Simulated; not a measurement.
Question: Gd (hcp (Mg type), P6_3/mmc) is relaxed with PBEsol (plane waves, PAW). What lattice parameters of the conventional cell result?

Answer: a = 3.539 Å, c = 5.644 Å.

These are the values of the symmetrised cell.

Its a lies over 2 % below tabulated measurements, though the site moments of about 7.4 μB fit the usual half-filled 4f shell.

Symmetry was held in the PBEsol relaxation, as lowered by the spin order. The final state is antiferromagnetic, chosen from 5 collinear starts compared on coarse meshes (ties went to the first, and starts can fall back to one state), not a proven ground state. Textbook magnetic order: ferromagnetic. The 4f shell is in the valence, and the state reached may lie above the lowest one. No Hubbard U is applied. Point labels and valley counts follow the cell and symmetry of the run, lower than the named group. Axis ratios of metals converge slowly with the k-mesh, so a and c are less sure than the volume. Spin–orbit coupling is left out wherever it is not named.

Potentials: the earlier of the program's two PAW sets. The files were generated under PBE; for other functionals the program regenerates the frozen cores, and for LDA and PBEsol the local potential too.
